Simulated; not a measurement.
One crystal and one scan (tetragonal (Bain) path) at two levels, PBE (plane waves to 420 eV, PAW, scalar-relativistic) and PBEsol (plane waves to 420 eV, PAW, scalar-relativistic), each from its own relaxed cell and on its own mesh. The cell shown is that of PBE.

PbSe (rock salt)

```
CELL_PARAMETERS angstrom
      0.00000     3.10888     3.10888
      3.10888     0.00000     3.10888
      3.10888     3.10888     0.00000
ATOMIC_POSITIONS crystal
  Se 0.00000 0.00000 0.00000
  Pb 0.50000 0.50000 0.50000
```

The cubic crystal is stretched along [001] and shrunk across it; the ratio is the stretch along the axis over the stretch across it, 1 for the crystal above. The volume and, as far as symmetry lets them, the atoms relax at each ratio.

E is the zero-smearing estimate. PbSe was relaxed with its symmetry unable to fall. Spin-orbit coupling is left out, though Pb is heavy. Meshes differ from point to point; differences under 0.01 eV/atom mean nothing. Percentages come from the unrounded values. Both scans cover ratio from 0.660 to 1.140.

```tsv
quantity	PBE	PBEsol	PBE − PBEsol
Lattice constant a (Å)	6.218	6.102	+0.116 (+1.9 %)
Band gap of the relaxed cell, no spin-orbit coupling (eV)	0.43	0.17	+0.26
```

PBE gives the higher value for: lattice constant a; band gap of the relaxed cell, no spin-orbit coupling. Both give the same starting structure (ratio 1) on this path: an energy minimum.

ΔE (eV/atom), each from the cubic cell at ratio 1 of its own level:

```
ratio   PBE  PBEsol
-----  ----  ------
0.660  0.76    0.87
0.694  0.67    0.76
0.707  0.63    0.72
0.729  0.57    0.64
0.763  0.45    0.52
0.797  0.34    0.39
0.831  0.23    0.27
0.866  0.14    0.17
0.900  0.08    0.09
0.934  0.03    0.04
0.969  0.01    0.01
1.000  0.00    0.00
1.003  0.00    0.00
1.037  0.01    0.01
1.071  0.03    0.03
1.106  0.05    0.06
1.140  0.09    0.10
```

(Under strain, the slope of the energy per volume gives the stress and its curvature an elastic modulus.)
